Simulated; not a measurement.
ZnSe (zinc blende), relaxed and computed with several functionals (plane waves, PAW).

| functional | a (Å) | gap (eV) | B₀ by P(V) fit (GPa) |
|---|---|---|---|
| LDA | ? | ? | ? |
| HSE06 | 5.701 | 2.33 | 62.2 |
| PBE | 5.733 | 1.15 | 56.7 |

### Question
What belongs in the gaps?

### Answer

- LDA, a (Å): 5.567
- LDA, gap (eV): 1.25
- LDA, B₀ by P(V) fit (GPa): 71.7

All cells were relaxed under the symmetry of their starts (and spin orders); stability against distortions was not tested throughout. Spin–orbit coupling is left out wherever it is not named.

Potentials: the earlier of the program's two PAW sets. The files were generated under PBE; for other functionals the program regenerates the frozen cores, and for LDA and PBEsol the local potential too.

The program is a plane-wave DFT code.
